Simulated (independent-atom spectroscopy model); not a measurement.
# X-ray reflectivity of SiO₂ / In₂O₃ / Si

Model calculation of the specular X-ray reflectivity by Parratt recursion with Névot-Croce roughness and Henke factors; no beam divergence or background; θ is the grazing angle of incidence, not 2θ. Photon energy 6930.3 eV; layers from the top.

| layer | density (g/cm³) | thickness (nm) | roughness of its top (nm) |
| --- | --- | --- | --- |
| SiO₂ | 2.07 | 13.5 | 0.92 |
| In₂O₃ | 6.14 | 7.74 | 0.37 |
| Si | 2.33 | substrate | 0.48 |

(θ (°), log₁₀ R): (0.100, -0.01), (0.150, -0.01), (0.200, -0.02), (0.250, -0.05), (0.300, -0.20), (0.350, -0.61), (0.400, -0.69), (0.450, -0.74), (0.500, -0.99), (0.550, -1.45), (0.600, -2.02), (0.650, -2.27), (0.700, -2.46), (0.750, -2.96), (0.800, -3.10), (0.850, -2.76), (0.900, -2.70), (0.950, -2.84), (1.000, -2.98), (1.050, -2.92), (1.100, -2.87), (1.150, -2.96), (1.200, -3.23), (1.250, -3.71), (1.300, -4.43), (1.350, -5.27), (1.400, -6.12), (1.450, -4.66), (1.500, -4.10), (1.550, -3.86), (1.600, -3.81), (1.650, -3.87), (1.700, -3.98), (1.750, -4.07), (1.800, -4.17), (1.850, -4.32), (1.900, -4.59), (1.950, -5.02), (2.000, -5.62), (2.050, -5.67), (2.100, -5.30), (2.150, -5.04), (2.200, -4.86), (2.250, -4.75), (2.300, -4.73), (2.350, -4.78), (2.400, -4.88), (2.450, -5.03), (2.500, -5.21), (2.550, -5.46)

The reflectivity stays below one half from 0.35° on. Away from its ends the grid shows 4 minima deeper than 0.02 in log₁₀ R, and log₁₀ R is -5.5 at 2.55°.
